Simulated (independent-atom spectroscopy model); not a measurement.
**Angle-resolved photoemission from 17 nm In on GaAs**

Simulated: angle-resolved photoelectron peak ratio of a uniform film on a substrate, with effective attenuation lengths from TPP-2M inelastic mean free paths (nominal band gaps) corrected for elastic scattering by the single-scattering albedo, Dirac-Hartree-Slater cross sections, magic-angle geometry in the dipole approximation. Angles are from the surface normal. Film In (7.14 g/cm³) on GaAs (5.32 g/cm³), photon energy 9251.7 eV, peaks In 2p3/2 (film) and As 2s (substrate).

Attenuation lengths: 8.67 nm for the film peak in the film, 11.8 nm for the substrate peak in the film and 11.0 nm in the substrate.

The ratio is R = R∞·[1 − exp(−d/(L_f cos θ))]/exp(−d/(L_s cos θ)), with L_f and L_s the first two lengths and R∞ = 5.581 the ratio of the bulk signals, which holds the third.

| emission angle (°) | film/substrate ratio |
| --- | --- |
| 0 | 20.3 |
| 10 | 20.9 |
| 20 | 22.7 |
| 30 | 26.5 |
| 40 | 33.9 |
| 45 | 40.3 |
| 50 | 50.2 |
| 55 | 66.9 |
